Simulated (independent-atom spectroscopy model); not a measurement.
# MgTi₃ZnNiO₉: ion backscattering

Material: MgTi₃ZnNiO₉, density 4.571 g/cm³ (from a DFT-relaxed cell). Calculated for a thin film: kinematic factor at the mean atomic weight, Rutherford cross section in the laboratory frame with L'Ecuyer screening, area = atoms × cross section. Energy loss, isotope splitting and nuclear resonances are left out, resolution is ideal, and atoms about as light as the ion give no peak.

Conditions: 2.3 MeV ⁴He ions, scattering angle 120°.

| energy (keV) | assignment | relative intensity | kinematic factor | cross section (b/sr) |
| --- | --- | --- | --- | --- |
| 1066 | O | 37.2 | 0.4635 | 0.104 |
| 1396 | Mg | 9.7 | 0.6070 | 0.243 |
| 1789 | Ti | 100.0 | 0.7776 | 0.834 |
| 1874 | Ni | 54.1 | 0.8147 | 1.35 |
| 1914 | Zn | 62.1 | 0.8320 | 1.55 |
